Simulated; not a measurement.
input.yaml:

```yaml
crystal:
  lattice:
    - [0.0, 2.925384112, 2.925384112]
    - [2.925384112, 0.0, 2.925384112]
    - [2.925384112, 2.925384112, 0.0]
  atoms:
    - { symbol: Th, position: [0.5, 0.5, 0.5] }
    - { symbol: P, position: [0.0, 0.0, 0.0] }
basis:
  ecutwfc: 420
  ecutrho_ratio: 4
kpoints:
  mp_grid: { grid: [10, 10, 10] }
hamiltonian:
  xc: lda
scf:
  occupations: { method: gaussian, width: 0.05 }
output:
  forces: true
  stress: true
  eigenvalues: true
  write_density: true
  write_potential: true
  elf: true
  volumetric_format: npy
```

Launched as:
```sh
dft run input.yaml --threads 4 --pin off --max-ram 4096MiB --backend cpu --events-out ev --progress --plain --runs-dir out
```

The start was a prototype's sites filled with these elements; the Crystallography Open Database holds the compound in this structure.

What the program printed, in part:

```
Pseudopotentials: kind: paw
Pseudopotential: Th, paw, valence charge 12, recommended cutoff 420 eV (normal), Th.paw
Pseudopotential: P, paw, valence charge 5, recommended cutoff 420 eV (normal), P.paw
Crystal: 2 atoms, lattice volume = 50.070 Å³
Basis set: ecut = 420 eV, 941 PW (Γ)
Bands: 13, of which v1, the nominal top of the filled ones, is band 9 counted from 1 (8 counted from 0)
Symmetry: 48 space group operations
Space group: Fm-3m (ITA 225), of the structure as read, at distance tolerance 3.7e-5 Å
k-points: 47 of 1000
Initial density: superposition of atomic densities (neutral atoms: chi_scale 0, normalization atom), corrected by the library's trained network
Initial wavefunctions: pseudopotential atomic-orbital guess
Functional: x = slater, c = lda
```

SCF trace (energy estimate counted from the last row):
| iteration | ΔE (eV) | density residual (eV) |
| --- | --- | --- |
| 1 | -2.7e-03 | 5.30e-3 |
| 2 | -3.8e-04 | 1.32e-3 |
| 3 | -3.0e-06 | 3.42e-5 |
| 4 | 0.000 | 1.98e-6 |
| 5 | 0.000 | 5.31e-8 |
| 6 | 0.000 | 2.44e-9 |

```
SCF 1 converged in 6 iterations: F = -13601.434370 eV  dr2 = 2.44e-9
SCF converged after 6 iterations
Free energy (F): -13601.434370 eV
E sigma→0 (E₀):  -13601.433217 eV
Entropy (-TS):   -0.002305 eV (-1.153 meV/atom)
Fermi energy:    12.794839 eV
--- Forces (eV/Å), atoms counted from 1 ---
  atom   1  Th     0.00000000     0.00000000     0.00000000
  atom   2  P      0.00000000     0.00000000     0.00000000
--- Stress (GPa, compression-positive) ---
       -4.508694       0.000000       0.000000
        0.000000      -4.508694       0.000000
        0.000000       0.000000      -4.508694
  P = ⅓ Tr σ = -4.5087 GPa (-45.087 kbar)
```

In short (LDA): pressure -4.5 GPa, gap on the mesh zero (metallic).

Cost: 1.7 s on 4 threads of Arm Neoverse N1, on a shared host, peak memory 0.42 GiB.

Absolute energies hang on the potentials; compare differences alone.

No spin–orbit coupling, a notable omission for heavy elements. The cell is a metal with an odd number of electrons, and spin polarisation wasn't tried.
